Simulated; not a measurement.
Ba$_{2}$H$_{6}$Os in space group Fm-3m (No. 225; Ba on 8c, H on 24e, Os on 4a) under volume change, r²SCAN (plane waves, PAW), shape and atoms relaxed at each volume.

| V (Å³/atom) | E − E(relaxed) (meV/atom) | P (GPa) | gap on the k-mesh (eV) |
|---|---|---|---|
| 13.218 | [?] | [?] | [?] |
| 13.653 | 8.3 | 3.25 | 2.29 |
| 14.089 | [?] | [?] | [?] |
| 14.525 | 0.0 | 0.00 | 2.25 |
| 14.961 | 1.8 | -1.27 | 2.22 |
| 15.396 | 6.8 | -2.39 | 2.20 |
| 15.832 | 14.6 | -3.34 | 2.17 |

Q: Some entries are withheld; supply them.

A: 
- 14.089, E − E(relaxed) (meV/atom): 2.0
- 14.089, P (GPa): 1.50
- 14.089, gap on the k-mesh (eV): 2.27
- 13.218, E − E(relaxed) (meV/atom): 19.8
- 13.218, P (GPa): 5.24
- 13.218, gap on the k-mesh (eV): 2.31

Q: What does a third-order Birch–Murnaghan fit give for V₀, B₀ and B′?

A: V₀ = 14.53 Å³/atom, B₀ = 46.1 GPa, B′ = 3.9.

Q: How does the gap respond to pressure near equilibrium?

A: dE_g/d ln V ≈ -0.8 eV, so dE_g/dP = −(dE_g/d ln V)/B₀ ≈ 17 meV/GPa (for the gap sampled on this mesh).

The workflow started from a Materials Project entry (that database holds measured and hypothetical structures alike); the Crystallography Open Database copy checked does not list it. Its standing as an ambient phase is unchecked. The cell was relaxed with r²SCAN under the symmetry of its start; its stability against distortions is not shown here. No spin polarisation was allowed. Spin–orbit coupling is left out wherever it is not named.

Potentials: the later of the program's two PAW sets.
